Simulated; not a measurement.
hypothetical Ga2O3 (space group R-3m)

```
CELL_PARAMETERS angstrom
      1.49404     0.86258     7.61740
     -1.49404     0.86258     7.61740
      0.00000    -1.72517     7.61740
ATOMIC_POSITIONS crystal
  Ga 0.39440 0.39440 0.39440
  Ga 0.60560 0.60560 0.60560
  O  0.00000 0.00000 0.00000
  O  0.24000 0.24000 0.24000
  O  0.76000 0.76000 0.76000
```

The volume is varied about the relaxed value V₀ at fixed cell shape. The atoms relax within the cell's symmetry.

Method: PBEsol (plane waves to 420 eV, PAW, scalar-relativistic). k mesh 13×13×13 (Γ-centred), Fermi-Dirac smearing 0.05 eV. E stands for the smeared free energy. Stress and pressure are positive under compression. With the shape held, the modulus is that of even scaling; a crystal free to change shape is softer. Ga2O3 was placed on the given prototype; in this space group it isn't among the measured cells at hand, so it is a hypothetical phase, unless it forms under other conditions; the measured ambient cells at hand have space group No. 12 or 33 or 167. Ga2O3 was relaxed with its symmetry unable to fall. The zero of ΔE is the relaxed starting cell.

```tsv
V (Å³/atom)	ΔE (meV/atom)
9.895	113.6
10.272	withheld
10.649	36.9
11.026	15.6
11.403	3.7
11.780	0.0
12.157	3.4
12.534	13.2
12.911	28.5
13.288	48.6
13.665	73.0
```

Q: Fit a third-order Birch-Murnaghan form (E₀, V₀, B₀, B₀′ free) to the given rows and predict ΔE at V = 10.272.

A: Least squares on the 10 given rows: ΔE = E₀ + (9V₀B₀/16)·y²·[2 + (B₀′ − 4)y], y = (V₀/V)^(2/3) − 1, with V₀ = 11.778 Å³/atom, B₀ = 95.50 GPa (160.2 GPa = 1 eV/Å³; the term in eV is multiplied by 1000), B₀′ = 3.18, E₀ = -0.05 meV/atom; root-mean-square residual 0.05 meV/atom. At 10.272 the fit gives 69.2 meV/atom; the calculation gives 69.0 meV/atom, so the interpolation is off by 0.2 (+0.3 %). For the pressure the fit gives 16.2 GPa against the computed 16.1 GPa.

(Under strain, the slope of the energy per volume gives the stress and its curvature an elastic modulus.)
